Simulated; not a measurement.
Consider the following.

SrO:
```cif
data_O4Sr4
_chemical_formula_sum 'Sr4 O4'
_space_group_name_H-M_alt 'Fm-3m'
_space_group_IT_number 225
_space_group_name_Hall '-F 4 2 3'
_cell_length_a 5.06467
_cell_length_b 5.06467
_cell_length_c 5.06467
_cell_angle_alpha 90.000
_cell_angle_beta 90.000
_cell_angle_gamma 90.000
loop_
_atom_site_label
_atom_site_type_symbol
_atom_site_symmetry_multiplicity
_atom_site_Wyckoff_symbol
_atom_site_fract_x
_atom_site_fract_y
_atom_site_fract_z
_atom_site_occupancy
Sr1 Sr 4 b 0.50000 0.50000 0.50000 1
O1 O 4 a 0.00000 0.00000 0.00000 1
```
(The calculation used a cell of 2 atoms; values per cell refer to that cell.)

This is the LDA-relaxed structure.

**Question.** All from the unnamed program at the LDA level (PAW), unless another level is named. Predict the electronic dielectric constant ε∞ (DFPT).

**Answer.** 3.87.

**Question.** Predict the Born charges (a third of the trace).

**Answer.** Sr +2.47, O -2.47 e.

**Question.** Predict the static dielectric constant ε0 (ions relaxed, cell fixed).

**Answer.** 18.6.

The cell was relaxed with LDA under the symmetry of its start; phonons on a q-mesh show no instability. Scalar-relativistic: spin–orbit coupling is off unless named, which matters more the heavier the elements.

Potentials: the earlier of the program's two PAW sets. The files were generated under PBE; for other functionals the program regenerates the frozen cores, and for LDA and PBEsol the local potential too.
